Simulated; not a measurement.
LaSb:
```
LaSb
1.0
    0.00000     3.27455     3.27455
    3.27455     0.00000     3.27455
    3.27455     3.27455     0.00000
La Sb
1 1
Direct
  0.00000   0.00000   0.00000
  0.50000   0.50000   0.50000
```

Relaxed with PBE. Special points in fractions of this cell's reciprocal vectors: Γ (0.000, 0.000, 0.000); X (0.500, 0.000, 0.500); U (0.625, 0.250, 0.625); K (0.375, 0.375, 0.750); L (0.500, 0.500, 0.500); W (0.500, 0.250, 0.750).

Problem. List the band energies nearest the Fermi level at these points for PBE (plane waves, PAW).

Solution. In eV from the Fermi level; about four levels below and three above (degenerate sets whole), none deeper than 8.9 eV; points with the same levels are listed once.

```json
[
 {"k": "Γ", "below": "-8.87", "above": "0.18 0.18 0.18"},
 {"k": "X", "below": "-1.51 -0.30 -0.30 -0.19", "above": "2.00 2.03 2.07 2.07"},
 {"k": "U", "below": "-8.07 -1.81 -1.48 -0.99", "above": "1.03 1.96 1.97"},
 {"k": "L", "below": "-7.64 -3.15 -1.59 -1.59", "above": "1.74 1.94 1.94"},
 {"k": "W", "below": "-8.05 -1.72 -1.38 -1.38", "above": "1.65 1.65 2.04 2.04"}
]
```

Space group Fm-3m (rock salt). The workflow started from an entry of the Crystallography Open Database (COD). Whether it is the stable phase at ambient conditions was not checked. The PBE relaxation kept the symmetry of its start; whether a distortion lowers the energy is not shown. Scalar-relativistic: spin–orbit coupling is off unless named, which matters more the heavier the elements.

Potentials: the later of the program's two PAW sets.
